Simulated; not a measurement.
Input file for the program:

Input:
```yaml
crystal:
  lattice:
    - [-2.8471832988, 2.8471832988, 5.2407417511]
    - [2.8471832988, -2.8471832988, 5.2407417511]
    - [2.8471832988, 2.8471832988, -5.2407417511]
  atoms:
    - { symbol: Cd, position: [0.75, 0.25, 0.5] }
    - { symbol: Cd, position: [0.0, 0.0, 0.0] }
    - { symbol: Si, position: [0.25, 0.75, 0.5] }
    - { symbol: Si, position: [0.5, 0.5, 0.0] }
    - { symbol: P, position: [0.1711738613, 0.125, 0.5461738613] }
    - { symbol: P, position: [0.5788261387, 0.625, 0.4538261387] }
    - { symbol: P, position: [0.375, 0.8288261387, 0.9538261387] }
    - { symbol: P, position: [0.875, 0.4211738613, 0.0461738613] }
kpoints:
  mp_grid: { grid: [6, 6, 6] }
hamiltonian:
  xc: r2scan
  pseudopotentials: { kind: paw }
scf:
  occupations: { method: fixed }
output:
  optics: { e_range: [0.0, 15.0], de: 0.05, sigma: 0.1, bands: { spectra_wanted_up_to: 12 eV } }
```

Output (shortened):

```
output.optics: the spectra are integrated over the Brillouin zone by k·p interpolation around the k-points, where levels, occupations, output.optics.sigma and …
Pseudopotential: Cd, paw, valence charge 20
Pseudopotential: Si, paw, valence charge 4
Pseudopotential: P, paw, valence charge 5
Functional definition: r2SCAN
Crystal: 8 atoms, lattice volume = 169.935 Å³
Basis set: ecut = 500 eV, 4259 PW (Γ), exchange–correlation on 200×200×200 points (64 copies of the dense FFT grid, shifted against one another)
Bands: 42, of which v1, the nominal top of the filled ones, is band 34 counted from 1 (33 counted from 0)
Symmetry: 8 space group operations
Space group: I-42d (ITA 122), of the structure as read, at distance tolerance 5.5e-5 Å
k-points: 30 of 216 (time reversal used)
SCF iter   1: F=—  HF=-20853.422512 eV  |F-HF|=—  |Δ(HF+E_count)|=         —  Δρ=4.77e-3  dr2=3.76e-2  dr2_τ=6.00e-2  ethr=1.77e-3  ⟨swp⟩=5.7  Hψ=5037  notcnv=0  defer=168
preconditioner: auto → Resta (q_TF=auto, 2.342 Å⁻¹)
SCF iter   2: F=—  HF=-20853.474086 eV  |F-HF|=—  |Δ(HF+E_count)|=   5.16e-2  Δρ=2.86e-3  dr2=9.49e-3  dr2_τ=6.38e-4  ethr=5.52e-5  ⟨swp⟩=3.0  Hψ=2368  notcnv=0  defer=180
SCF iter   3: F=—  HF=-20853.473777 eV  |F-HF|=—  |Δ(HF+E_count)|=   3.09e-4  Δρ=5.88e-4  dr2=4.05e-4  dr2_τ=2.47e-5  ethr=1.40e-5  ⟨swp⟩=2.9  Hψ=1883  notcnv=0  defer=180
SCF iter   4: F=—  HF=-20853.473817 eV  |F-HF|=—  |Δ(HF+E_count)|=   3.98e-5  Δρ=1.29e-4  dr2=2.90e-5  dr2_τ=3.05e-6  ethr=5.95e-7  ⟨swp⟩=2.0  Hψ=2244  notcnv=0  defer=180
SCF iter   5: F=—  HF=-20853.473830 eV  |F-HF|=—  |Δ(HF+E_count)|=   1.32e-5  Δρ=4.66e-5  dr2=4.14e-6  dr2_τ=1.40e-7  ethr=4.26e-8  ⟨swp⟩=2.0  Hψ=1860  notcnv=0  defer=171
SCF iter   6: F=—  HF=-20853.473801 eV  |F-HF|=—  |Δ(HF+E_count)|=   2.95e-5  Δρ=9.12e-6  dr2=2.71e-7  dr2_τ=7.66e-9  ethr=6.08e-9  ⟨swp⟩=2.0  Hψ=1828  notcnv=0  defer=166
SCF iter   7: F=—  HF=-20853.473801 eV  |F-HF|=—  |Δ(HF+E_count)|=   8.99e-8  Δρ=1.98e-6  dr2=1.08e-8  dr2_τ=2.44e-10  ethr=3.98e-10  ⟨swp⟩=2.0  Hψ=1934  notcnv=0  defer=166
SCF iter   8: F=—  HF=-20853.473801 eV  |F-HF|=—  |Δ(HF+E_count)|=   2.44e-9  Δρ=7.48e-7  dr2=1.11e-9  dr2_τ=3.96e-11  ethr=1.58e-11  ⟨swp⟩=2.0  Hψ=1956  notcnv=0  defer=166
SCF iter  10: F=-20853.473801 eV  HF=-20853.473801 eV  |F-HF|=3.64e-12  |Δ(HF+E_count)|=  1.46e-11  Δρ=1.91e-8  dr2=5.13e-13  dr2_τ=1.61e-14  ethr=1.00e-12  ⟨swp⟩=12.8  Hψ=5859  notcnv=0
SCF 1 converged in 10 iterations: F = -20853.473801 eV  dr2 = 5.13e-13
NSCF: frozen V_eff on 30 k-points
Optics k sum: 0 of 30 k-points
Optics k sum: 2 of 30 k-points
Optics k sum: 3 of 30 k-points
Optics k sum: 5 of 30 k-points
Optics k sum: 6 of 30 k-points
Optics k sum: 8 of 30 k-points
Optics k sum: 9 of 30 k-points
Optics k sum: 11 of 30 k-points
Optics k sum: 12 of 30 k-points
Optics k sum: 14 of 30 k-points
Optics k sum: 15 of 30 k-points
Optics k sum: 17 of 30 k-points
Optics k sum: 18 of 30 k-points
Optics k sum: 20 of 30 k-points
Optics k sum: 21 of 30 k-points
Optics k sum: 23 of 30 k-points
Optics k sum: 24 of 30 k-points
Optics k sum: 26 of 30 k-points
Optics k sum: 27 of 30 k-points
Optics k sum: 29 of 30 k-points
Optics k sum: 30 of 30 k-points
Optics k sum: 0 of 30 k-points
Optics k sum: 2 of 30 k-points
Optics k sum: 3 of 30 k-points
Optics k sum: 5 of 30 k-points
Optics k sum: 6 of 30 k-points
Optics k sum: 8 of 30 k-points
Optics k sum: 9 of 30 k-points
Optics k sum: 11 of 30 k-points
Optics k sum: 12 of 30 k-points
Optics k sum: 14 of 30 k-points
Optics k sum: 15 of 30 k-points
Optics k sum: 17 of 30 k-points
Optics k sum: 18 of 30 k-points
Optics k sum: 20 of 30 k-points
Optics k sum: 21 of 30 k-points
Optics k sum: 23 of 30 k-points
Optics k sum: 24 of 30 k-points
Optics k sum: 26 of 30 k-points
Optics k sum: 27 of 30 k-points
Optics k sum: 29 of 30 k-points
Optics k sum: 30 of 30 k-points
NSCF: frozen V_eff on 1 k-points
NSCF: frozen V_eff on 1 k-points
NSCF: frozen V_eff on 1 k-points
output.optics: what the bands over the 81 summed would add to eps1, eps2 and the energy-loss function is held between a lower and an upper bound (8 Lanczos …
SCF converged after 10 iterations
Free energy (F): -20853.473801 eV
Harris-Foulkes:  -20853.473801 eV  (|F-HF|=3.64e-12)
Internal energy: -20853.473801 eV  (E = F + TS)
E sigma→0 (E₀):  -20853.473801 eV
Fermi energy:    7.387702 eV
--- Per-component energies (eV) ---
  E_band       = -1030.435494
  E_kinetic    = 1374.376028
  E_local      = -8921.453666  (includes V_loc(G=0)·N_el)
  E_nonlocal   = 248.687530
  E_hartree    = 4113.436634
  E_xc         = -675.656629
  E_vxc        = -855.532907  (∫ρ·V_xc dr)
  E_paw        = -11551.569530  (= ΣΔE_a)
  E_vpaw       = -1154.130633  (= ΣTr[D̂ρ^β])
  E_aug_tail   = 0.000022  (compensation charges beyond the density's cutoff)
  E_vtau       = 50.744867  (kinetic-family band-sum trace: ∫τ·v_τ [+ j·A + Jᵃ·Aᵃ] dr)
  E_ewald      = -5439.648415
  E_core_change = -1.645776  (= ΣΔE_core)
  E_smearing   =  0.000000  (= −TS)
  E_closure    = 0.000000  (closes the sum)
  Σ components = -20853.473801   (vs F -20853.473801, Δ=0.00e0)
  [band-id]    e_kinetic+e_local+e_nonlocal+2·e_hartree+e_vxc+e_vpaw+e_augmentation_tail+e_vtau = -1030.435490   (vs E_band -1030.435494, Δ=3.66e-6)
--- Band table (eV; the first three rows and the last of 30) ---
  k-point 0: bands = ["-97.4175", "-97.4175", "-57.5902", "-57.5895", "-57.5497", "-57.5497", "-57.5493", "-57.5493", "-5.8559", "-3.2320", "-3.2208", "-3.2208", "-1.6725", "-1.0670", "-0.9965", "-0.9965", "-0.9238", "-0.8071", "-0.7715", "-0.7614", …
  k-point 1: bands = ["-97.4175", "-97.4175", "-57.5902", "-57.5895", "-57.5497", "-57.5496", "-57.5493", "-57.5493", "-5.7011", "-3.5594", "-3.2993", "-3.2498", "-1.4446", "-1.1022", "-1.0220", "-0.9989", "-0.9037", "-0.8713", "-0.8173", "-0.7784", …
  k-point 2: bands = ["-97.4175", "-97.4175", "-57.5900", "-57.5897", "-57.5496", "-57.5496", "-57.5494", "-57.5494", "-5.2902", "-4.1695", "-3.4144", "-3.3106", "-1.1569", "-1.0929", "-1.0280", "-0.9904", "-0.9149", "-0.8529", "-0.8360", "-0.8036", …
  k-point 29: bands = ["-97.4175", "-97.4175", "-57.5899", "-57.5899", "-57.5497", "-57.5497", "-57.5492", "-57.5492", "-4.9258", "-4.9258", "-3.2319", "-3.2319", "-1.1898", "-1.1898", "-0.9069", "-0.9069", "-0.8860", "-0.8860", "-0.7815", "-0.7815", …
```

Cost: very roughly 9 core-minutes on shared cores.

Symmetry was held in the r²SCAN relaxation. Scalar-relativistic: spin–orbit coupling is off unless named, which matters more the heavier the elements.

Potentials: the later of the program's two PAW sets.

The program is a plane-wave DFT code.
